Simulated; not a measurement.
**How the gradients follow the element M in Li3MgPCO7 and its analogues**

Level of theory: DFT, PBE, plane waves and PAW, scalar-relativistic, 420 eV cutoff. The cells come from the Materials Project (computed, not necessarily observed phases), with the atoms as given. Forces reach 0.4 eV/Å in them. Spin–orbit coupling is left out. All compounds take space group P2_1/m with the same Wyckoff sites and nearly the same cell shape, and differ in the element M (Mg, Zn, Ca). Sites are named by their Wyckoff letter. V_zz in 10²¹ V/m².

Question: Rank the compounds by |V_zz| at Li on e, smallest first.
A. Li3ZnPCO7 (MP; edges in Å 4.931, 6.451, 8.474; β = 92.4°; 5 O at 1.94–2.48 Å)
B. Li3MgPCO7 (MP; edges in Å 4.956, 6.470, 8.392; β = 93.1°; 5 O at 1.97–2.51 Å)
C. Li3CaPCO7 (MP; edges in Å 4.928, 6.953, 8.921; β = 94.1°; 3 O at 1.94–2.35 Å; also 4 O at 2.49–3.23 Å)

Answer: B (0.26), A (0.29), C (0.32).

Time and hardware: 3 timed runs behind this (inputs of 26 atoms) took 24 to 75 s of wall time each, on one thread of various Arm Neoverse and Intel Xeon processors. The hosts were shared, so the times are rough. The program was a development build.
